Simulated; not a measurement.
Consider the following.

SiCO₄:
```
SiCO4
1.0
   -2.18879     2.18879     3.27458
    2.18879    -2.18879     3.27458
    2.18879     2.18879    -3.27458
Si C O
1 1 4
Direct
  0.00000   0.00000   0.00000
  0.75000   0.25000   0.50000
  0.41360   0.27696   0.42732
  0.84964   0.98627   0.57268
  0.72304   0.15036   0.13663
  0.01373   0.58640   0.86337
```

This is the PBEsol-relaxed structure.

Q: All from the unnamed program at the PBEsol level (PAW), unless another level is named. Give the highest zone-centre frequency (without LO–TO term).

A: 1085 cm⁻¹.

Q: Next, the bulk modulus (Birch–Murnaghan fit)?

A: 63.7 GPa.

Space group I-4. The start of the workflow was typed in or built on a structure type; neither database checked (COD, Materials Project) lists it. Whether it is the stable phase at ambient conditions was not checked. The PBEsol relaxation kept the symmetry of its start; of distortions, only those at the zone centre were tested.

Potentials: the earlier of the program's two PAW sets. The files were generated under PBE; for other functionals the program regenerates the frozen cores, and for LDA and PBEsol the local potential too.
